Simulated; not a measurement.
WGe$_{2}$N$_{4}$:
```
CELL_PARAMETERS angstrom
      3.02239     0.00000     0.00000
     -1.51120     2.61747     0.00000
      0.00000     0.00000    41.00000
ATOMIC_POSITIONS crystal
  N  0.33333 0.66667 0.40954
  Ge 0.66667 0.33333 0.42453
  N  0.66667 0.33333 0.47031
  W  0.00000 0.00000 0.50000
  N  0.66667 0.33333 0.52969
  Ge 0.66667 0.33333 0.57547
  N  0.33333 0.66667 0.59046
```
The layer is periodic in x and y and isolated along z.

Relaxed with PBE. Special points in fractions of this cell's reciprocal vectors: Γ (0.000, 0.000, 0.000); M (0.500, 0.000, 0.000); K (0.333, 0.333, 0.000).

### Question
List the band energies nearest the valence-band maximum at these points for plane-wave PAW PBE with spin–orbit coupling.

### Answer
In eV from the valence-band maximum; about four levels below and three above (degenerate sets whole), none deeper than 8.9 eV; points with the same levels are listed once.

```json
[
 {"k": "Γ", "below": "-2.17 -2.17 -0.06 -0.06", "above": "1.79 1.79 1.81 1.81"},
 {"k": "M", "below": "-2.22 -2.22 -1.19 -1.19", "above": "2.20 2.20 2.67 2.67"},
 {"k": "K", "below": "-2.62 -2.59 -0.81 -0.36", "above": "1.24 1.25 3.32"}
]
```

Space group P-6m2 (MA2Z4 (prismatic core, outer Z over the empty site)-type). The layer was typed in or built on a layer type; whether it exists free-standing was not checked. The PBE relaxation kept the symmetry of its start; its stability against distortions is not shown here. The run is not spin-polarised.

Potentials: the later of the program's two PAW sets.
